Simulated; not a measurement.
CdTe (rock salt), conventional cell a = 5.9991 Å, b = 5.9991 Å, c = 5.9991 Å, α = 90.00°, β = 90.00°, γ = 90.00°. The calculation uses the primitive cell of 2 atoms, to which meshes and values per cell refer.

The cubic crystal is stretched along [111] and shrunk across it; the ratio is the stretch along the axis over the stretch across it, 1 for the crystal above. The volume and the fractional atomic positions are held.

Method: PBEsol (plane waves to 420 eV, PAW, scalar-relativistic). E is the zero-smearing estimate. Meshes differ from point to point; differences under 0.01 eV/atom mean nothing. k meshes: 12×12×12, 13×13×13, 14×14×14. CdTe was relaxed with its symmetry unable to fall. Spin-orbit coupling is left out, though Te is heavy. This is one of several known forms of CdTe; the measured ambient cells at hand have space group No. 216. ΔE is measured from the cubic cell at ratio 1.

The scan covers ratio from 0.440 to 1.240 in 17 points.

Which structure does the crystal take at the ratio 1/2?

CsCl type, Pm-3m (No. 221).

How far does the structure at ratio 1/2 lie above (+) or below (−) the one at ratio 1?

0.36 eV/atom.

(A scan under strain: stresses follow from slopes of the energy per volume, elastic moduli from its curvatures.)
